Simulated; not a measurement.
AuRh2: collinear spin orders tried at one geometry (relaxed with PBE), each a single point on a coarse k-mesh and not all checked for lower states; arrows give the direction of each atom's spin.

A (0 ↑ ↑ 0 ↓ ↓):
```yaml
crystal:
  lattice:
    - [4.55696, 0.00000, 0.00000]
    - [0.00000, 7.89288, 0.00000]
    - [0.00000, 0.00000, 26.00000]
  atoms:
    - { symbol: Au, position: [0.75000, 0.75000, 0.50000] }
    - { symbol: Rh, position: [0.25000, 0.58333, 0.50000] }
    - { symbol: Rh, position: [0.75000, 0.41667, 0.50000] }
    - { symbol: Au, position: [0.25000, 0.25000, 0.50000] }
    - { symbol: Rh, position: [0.75000, 0.08333, 0.50000] }
    - { symbol: Rh, position: [0.25000, 0.91667, 0.50000] }
```

B (0 ↑ ↑ 0 ↓ ↓):
```yaml
crystal:
  lattice:
    - [4.55696, 0.00000, 0.00000]
    - [0.00000, 7.89288, 0.00000]
    - [0.00000, 0.00000, 26.00000]
  atoms:
    - { symbol: Au, position: [0.00000, 0.00000, 0.50000] }
    - { symbol: Rh, position: [0.50000, 0.16667, 0.50000] }
    - { symbol: Rh, position: [0.50000, 0.83333, 0.50000] }
    - { symbol: Au, position: [0.50000, 0.50000, 0.50000] }
    - { symbol: Rh, position: [0.00000, 0.66667, 0.50000] }
    - { symbol: Rh, position: [0.00000, 0.33333, 0.50000] }
```

C (0 ↑ ↑):
```yaml
crystal:
  lattice:
    - [4.55696, 0.00000, 0.00000]
    - [-2.27848, 3.94644, 0.00000]
    - [0.00000, 0.00000, 26.00000]
  atoms:
    - { symbol: Au, position: [0.00000, 0.00000, 0.50000] }
    - { symbol: Rh, position: [0.33333, 0.66667, 0.50000] }
    - { symbol: Rh, position: [0.66667, 0.33333, 0.50000] }
```

Q: Rank these by energy (lowest first), as plane-wave PAW PBE gives it.

A: C (0 meV/atom), A (42 meV/atom), B (56 meV/atom)

Space group P6/mmm. The layer was typed in or built on a layer type; whether it exists free-standing was not checked. It is flat by the symmetry kept. Symmetry was held in the PBE relaxation; whether a distortion lowers the energy is not shown. The runs shown start from the spins given; the last run of the workflow is ferromagnetic, chosen from 4 collinear starts compared on coarse meshes (ties went to the first, and starts can fall back to one state), not a proven ground state. Scalar-relativistic: spin–orbit coupling is off unless named, which matters more the heavier the elements.

Potentials: the later of the program's two PAW sets.
